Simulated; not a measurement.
YN (rock salt): values from a third-order Birch-Murnaghan fit to a volume scan beside measured ones. Computed values: PBE (plane waves to 420 eV, PAW, scalar-relativistic). The relaxation of YN began in Pnma and ended in this group. YN is run without spin polarisation. YN was relaxed with its symmetry unable to fall.

| quantity | reference | kind |
|---|---|---|
| Lattice constant a (Å) | 4.877 | measured, room temperature or unstated |

References as given in: G. Soto, M.G. Moreno-Armenta, A. Reyes-Serrato, Computational Materials Science (2007), arXiv:cond-mat/0703568. Values not taken to low temperature hold thermal and zero-point shifts that a static calculation lacks, so small differences there are no errors of the method.

**Question.** What does PBE give, and how far is that from the reference?

**Answer.** 
| quantity | PBE | difference |
|---|---|---|
| Lattice constant a (Å) | 4.906 | +0.6 % |



(A scan under strain: stresses follow from slopes of the energy per volume, elastic moduli from its curvatures.)
